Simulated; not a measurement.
A run. Input:

Input:
```yaml
crystal:
  lattice:
    - [5.291259371, 0.0, 0.0]
    - [0.0, 5.291259371, 0.0]
    - [0.0, 0.0, 5.291259371]
  atoms:
    - { symbol: Si, position: [0.2387588459, 0.2387588459, 0.2387588459] }
    - { symbol: Si, position: [0.0, 0.5, 0.5] }
    - { symbol: Si, position: [0.2387588459, 0.7612411541, 0.7612411541] }
    - { symbol: Si, position: [0.5, 0.0, 0.5] }
    - { symbol: Si, position: [0.7612411541, 0.2387588459, 0.7612411541] }
    - { symbol: Si, position: [0.5, 0.5, 0.0] }
    - { symbol: Si, position: [0.7612411541, 0.7612411541, 0.2387588459] }
kpoints:
  mp_grid: { grid: [8, 8, 8] }
hamiltonian:
  xc: r2scan
  pseudopotentials: { kind: paw }
scf:
  occupations: { method: gaussian, width: 0.05 }
relax:
  f_tol: 0.002
  max_steps: 60
  cell: { stress_tol: 0.008 }
output: { eigenvalues: true }
```

Output (shortened):

```
Pseudopotential: Si, paw, valence charge 4
Functional definition: r2SCAN
Crystal: 7 atoms, lattice volume = 148.142 Å³
Basis set: ecut = 500 eV, 3791 PW (Γ), exchange–correlation on 160×160×160 points (64 copies of the dense FFT grid, shifted against one another)
Bands: 21, of which v1, the nominal top of the filled ones, is band 14 counted from 1 (13 counted from 0)
Symmetry: 24 space group operations
Space group: P-43m (ITA 215), of the structure as read, at distance tolerance 5.3e-5 Å
k-points: 35 of 512 (time reversal used)
SCF iter   1: F=—  HF=-4470.173732 eV  |F-HF|=—  |Δ(HF+E_count)|=         —  Δρ=3.71e-3  dr2=2.14e-2  dr2_τ=3.67e-2  ethr=1.77e-3  ⟨swp⟩=6.8  Hψ=4498  notcnv=0  defer=10
preconditioner: auto → Kerker (q_TF=auto, 2.067 Å⁻¹)
SCF iter   2: F=—  HF=-4470.229124 eV  |F-HF|=—  |Δ(HF+E_count)|=   5.54e-2  Δρ=2.58e-3  dr2=1.03e-2  dr2_τ=2.34e-5  ethr=7.66e-5  ⟨swp⟩=2.0  Hψ=1681  notcnv=0  defer=69
SCF iter   3: F=—  HF=-4470.227268 eV  |F-HF|=—  |Δ(HF+E_count)|=   1.86e-3  Δρ=4.11e-4  dr2=2.24e-4  dr2_τ=8.91e-6  ethr=3.68e-5  ⟨swp⟩=2.9  Hψ=1190  notcnv=0  defer=69
SCF iter   4: F=—  HF=-4470.227621 eV  |F-HF|=—  |Δ(HF+E_count)|=   3.53e-4  Δρ=1.81e-4  dr2=8.33e-5  dr2_τ=3.58e-7  ethr=8.02e-7  ⟨swp⟩=2.2  Hψ=1107  notcnv=0  defer=69
SCF iter   5: F=—  HF=-4470.227662 eV  |F-HF|=—  |Δ(HF+E_count)|=   4.09e-5  Δρ=4.01e-5  dr2=4.60e-6  dr2_τ=2.45e-8  ethr=2.98e-7  ⟨swp⟩=2.0  Hψ=1098  notcnv=0  defer=69
SCF iter   6: F=—  HF=-4470.227662 eV  |F-HF|=—  |Δ(HF+E_count)|=   9.04e-7  Δρ=8.89e-6  dr2=1.56e-7  dr2_τ=1.63e-9  ethr=1.64e-8  ⟨swp⟩=2.7  Hψ=1155  notcnv=0  defer=69
SCF iter   7: F=-4470.227663 eV  HF=-4470.227663 eV  |F-HF|=9.13e-9  |Δ(HF+E_count)|=   6.90e-8  Δρ=2.70e-6  dr2=8.95e-9  dr2_τ=1.30e-10  ethr=3.57e-10  ⟨swp⟩=10.3  Hψ=3765  notcnv=0
SCF 1 converged in 7 iterations: F = -4470.227663 eV  dr2 = 8.95e-9
relax step   1: F+E_penalty+E_count = -4470.22766255 eV  Δ(F+E_penalty+E_count) = +0.000e0 eV  max|allowed force component| = 5.588e-3 eV/Å  Δτ_max = 0.0000 Å  P = +0.046 GPa  Ω = 148.142 Å³  (7 SCF iters, dr2 threshold 1.00e-7 eV, accepted)
Crystal: 7 atoms, lattice volume = 148.473 Å³
iter 1 solved again at ethr=2.18e-7 eV; its pass at ethr=3.10e-3 eV (dr2=6.10e-5 eV) is discarded
SCF iter   1: F=—  HF=-4470.227671 eV  |F-HF|=—  |Δ(HF+E_count)|=         —  Δρ=1.93e-4  dr2=6.28e-5  dr2_τ=6.09e-6  ethr=2.18e-7  ⟨swp⟩=2.7  Hψ=4733  notcnv=0
preconditioner: auto → Kerker (q_TF=auto, 2.066 Å⁻¹)
SCF iter   2: F=—  HF=-4470.227790 eV  |F-HF|=—  |Δ(HF+E_count)|=   1.19e-4  Δρ=1.18e-4  dr2=2.64e-5  dr2_τ=4.64e-8  ethr=2.18e-7  ⟨swp⟩=2.1  Hψ=1129  notcnv=0
SCF iter   3: F=—  HF=-4470.227788 eV  |F-HF|=—  |Δ(HF+E_count)|=   2.23e-6  Δρ=1.38e-5  dr2=4.49e-7  dr2_τ=1.18e-8  ethr=9.43e-8  ⟨swp⟩=2.8  Hψ=1207  notcnv=0
SCF iter   4: F=—  HF=-4470.227775 eV  |F-HF|=—  |Δ(HF+E_count)|=   1.30e-5  Δρ=6.00e-6  dr2=6.49e-8  dr2_τ=5.45e-10  ethr=1.60e-9  ⟨swp⟩=2.2  Hψ=1169  notcnv=0
SCF iter   5: F=-4470.227775 eV  HF=-4470.227775 eV  |F-HF|=4.00e-9  |Δ(HF+E_count)|=   2.82e-8  Δρ=1.10e-6  dr2=2.84e-9  dr2_τ=1.60e-11  ethr=1.86e-11  ⟨swp⟩=4.0  Hψ=3278  notcnv=0
SCF 2 converged in 5 iterations: F = -4470.227775 eV  dr2 = 2.84e-9
relax step   2: F+E_penalty+E_count = -4470.22777478 eV  Δ(F+E_penalty+E_count) = -1.122e-4 eV  max|allowed force component| = 2.217e-4 eV/Å  Δτ_max = 0.0041 Å  P = -0.003 GPa  Ω = 148.473 Å³  energy of the carried Pulay correction = -1.501e-5 eV  (5 SCF …
Crystal: 7 atoms, lattice volume = 148.473 Å³
iter 1 solved again at ethr=3.08e-7 eV; its pass at ethr=3.10e-3 eV (dr2=8.61e-5 eV) is discarded
SCF iter   1: F=—  HF=-4470.227798 eV  |F-HF|=—  |Δ(HF+E_count)|=         —  Δρ=1.37e-6  dr2=3.20e-9  dr2_τ=2.25e-10  ethr=3.08e-7  ⟨swp⟩=3.1  Hψ=6667  notcnv=0
preconditioner: auto → Kerker (q_TF=auto, 2.066 Å⁻¹)
SCF iter   2: F=—  HF=-4470.227791 eV  |F-HF|=—  |Δ(HF+E_count)|=   6.94e-6  Δρ=9.71e-7  dr2=1.77e-9  dr2_τ=1.77e-11  ethr=1.14e-11  ⟨swp⟩=3.6  Hψ=1582  notcnv=0
SCF iter   3: F=—  HF=-4470.227791 eV  |F-HF|=—  |Δ(HF+E_count)|=   2.44e-9  Δρ=2.68e-7  dr2=2.73e-10  dr2_τ=1.09e-11  ethr=6.32e-12  ⟨swp⟩=2.0  Hψ=1226  notcnv=0
SCF iter   4: F=—  HF=-4470.227791 eV  |F-HF|=—  |Δ(HF+E_count)|=  3.18e-11  Δρ=2.14e-7  dr2=8.88e-11  dr2_τ=1.88e-12  ethr=1.00e-12  ⟨swp⟩=2.3  Hψ=945  notcnv=0
SCF iter   5: F=-4470.227791 eV  HF=-4470.227791 eV  |F-HF|=2.73e-12  |Δ(HF+E_count)|=  4.91e-11  Δρ=2.64e-8  dr2=1.55e-12  dr2_τ=1.42e-14  ethr=1.00e-12  ⟨swp⟩=5.8  Hψ=3957  notcnv=0
SCF 3 converged in 5 iterations: F = -4470.227791 eV  dr2 = 1.55e-12
relax step   3: F+E_penalty+E_count = -4470.22779071 eV  Δ(F+E_penalty+E_count) = -1.593e-5 eV  max|allowed force component| = 2.086e-4 eV/Å  Δτ_max = 0.0000 Å  P = -0.003 GPa  Ω = 148.473 Å³  stress off target by 3.46e-3 GPa  SCF on the basis re-selected at …
basis re-selected at this cell: Δ(F+E_penalty+E_count) = -1.593e-5 eV, ΔP =  0.000 GPa vs the last step
the relaxation is at rest under the 24 symmetry operations that the run kept from its start: a minimum is not shown …
SCF converged after 5 iterations
Stability not checked: this state was not tested for a lower state beside it, because too few of the mixer's solves of this state at the end of the SCF gave a …
Free energy (F): -4470.227791 eV
Harris-Foulkes:  -4470.227791 eV  (|F-HF|=2.73e-12)
Internal energy: -4470.224257 eV  (E = F + TS)
E sigma→0 (E₀):  -4470.226024 eV
Entropy (-TS):   -0.003534 eV (-0.505 meV/atom)
Fermi energy:    5.766966 eV
--- Per-component energies (eV) ---
  E_band       = 11.714999
  E_kinetic    = 276.911098
  E_local      = -210.240886  (includes V_loc(G=0)·N_el)
  E_nonlocal   = 175.951588
  E_hartree    = 57.886264
  E_xc         = -357.530704
  E_vxc        = -344.300468  (∫ρ·V_xc dr)
  E_paw        = -3635.324281  (= ΣΔE_a)
  E_vpaw       = -16.154584  (= ΣTr[D̂ρ^β])
  E_aug_tail   = 0.000032  (compensation charges beyond the density's cutoff)
  E_vtau       = 13.775680  (kinetic-family band-sum trace: ∫τ·v_τ [+ j·A + Jᵃ·Aᵃ] dr)
  E_ewald      = -777.342338
  E_core_change = -0.535031  (= ΣΔE_core)
  E_smearing   = -0.003534  (= −TS)
  E_closure    = 0.000000  (closes the sum)
  Σ components = -4470.227791   (vs F -4470.227791, Δ=0.00e0)
  [band-id]    e_kinetic+e_local+e_nonlocal+2·e_hartree+e_vxc+e_vpaw+e_augmentation_tail+e_vtau = 11.714988   (vs E_band 11.714999, Δ=-1.13e-5)
--- Forces (eV/Å), atoms counted from 1 ---
  atom   1  Si     0.00020858     0.00020858     0.00020858
  atom   2  Si     0.00000000     0.00000000     0.00000000
  atom   3  Si     0.00020858    -0.00020858    -0.00020858
  atom   4  Si     0.00000000     0.00000000     0.00000000
  atom   5  Si    -0.00020858     0.00020858    -0.00020858
  atom   6  Si     0.00000000     0.00000000     0.00000000
  atom   7  Si    -0.00020858    -0.00020858     0.00020858
  max |Σ_I F_I| component: 2.29e-16 eV/Å
--- Stress (GPa, compression-positive) ---
       -0.003462       0.000000       0.000000
        0.000000      -0.003462       0.000000
        0.000000       0.000000      -0.003462
  P = ⅓ Tr σ = -0.0035 GPa (-0.035 kbar)
--- Band table (eV; the first three rows and the last of 35) ---
  k-point 0: bands = ["-6.7929", "-2.6266", "-2.6266", "-2.2568", "-2.2568", "-2.2568", "1.7075", "2.5140", "2.5140", "2.5140", "3.9982", "3.9982", "3.9982", "6.7815", "6.7815", "6.9237", "6.9237", "6.9237", "7.5459", "7.5459", "7.5459"]
  k-point 1: bands = ["-6.7215", "-3.3480", "-2.5995", "-2.2326", "-2.2326", "-1.5396", "1.8538", "2.3195", "2.4507", "2.4507", "3.6979", "3.8849", "3.8849", "6.7970", "6.8810", "6.9186", "6.9186", "7.1639", "7.5132", "7.6569", "7.6569"]
  k-point 2: bands = ["-6.5108", "-4.1668", "-2.5304", "-2.1718", "-2.1718", "-0.7483", "1.9166", "2.2363", "2.2561", "2.2561", "3.1414", "3.7656", "3.7656", "6.1178", "6.4552", "6.4552", "7.0345", "7.8240", "8.1378", "8.5550", "8.5550"]
  k-point 34: bands = ["-4.5323", "-4.5323", "-4.5323", "-2.8386", "-1.4294", "-1.4294", "-1.4294", "1.0643", "4.3759", "4.3759", "4.3759", "4.6996", "4.6996", "7.2317", "7.2317", "7.2317", "8.2077", "8.2077", "8.2077", "9.3646", "9.3646"]
--- Relaxed structure (2 steps of the walk, 2 accepted, 1 SCFs on fresh bases) ---
  F+E_penalty+E_count = -4470.22779071 eV   max|allowed force component| = 2.086e-4 eV/Å   (the final SCF, on the basis selected at the relaxed cell)
  cell:  # Å, volume = 148.4729 Å³
    - [5.295200916005404, 0.0, 0.0]
    - [0.0, 5.295200916005404, 0.0]
    - [0.0, 0.0, 5.295200916005404]
  atoms:
    - { symbol: Si, position: [0.2392110642098875, 0.2392110642098875, 0.2392110642098875] }
    - { symbol: Si, position: [0.0, 0.5, 0.5] }
    - { symbol: Si, position: [0.2392110642098875, 0.7607889357901125, 0.7607889357901125] }
    - { symbol: Si, position: [0.5, 0.0, 0.5] }
    - { symbol: Si, position: [0.7607889357901125, 0.2392110642098875, 0.7607889357901125] }
    - { symbol: Si, position: [0.5, 0.5, 0.0] }
    - { symbol: Si, position: [0.7607889357901125, 0.7607889357901125, 0.2392110642098875] }
```

Cost: about 50 core-seconds (a rough figure) on shared cores.

The start of the workflow was typed in or built on a structure type; neither database checked (COD, Materials Project) lists it. It is not the phase usual at ambient conditions (space group No. 227). The r²SCAN relaxation kept the symmetry of its start; its stability against distortions is not shown here.

Potentials: the later of the program's two PAW sets.

The program is a plane-wave DFT code.
